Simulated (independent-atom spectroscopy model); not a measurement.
# Gd₂TiZnO₆: ion backscattering

Material: Gd₂TiZnO₆, density 7.269 g/cm³ (from a DFT-relaxed cell). Simulated ion backscattering from a thin film (Rutherford cross sections with L'Ecuyer screening, mean atomic weights, no energy loss or resonances); ideal resolution, and atoms about as light as the ion give no peak.

Conditions: 1 MeV ⁴He ions, scattering angle 160°.

```
energy (keV)  assignment  relative intensity  kinematic factor  cross section (b/sr)
         371           O                 4.3            0.3708                 0.312
         722          Ti                 6.0            0.7224                  2.62
         788          Zn                11.1            0.7884                  4.88
         906          Gd               100.0            0.9060                  22.0
```
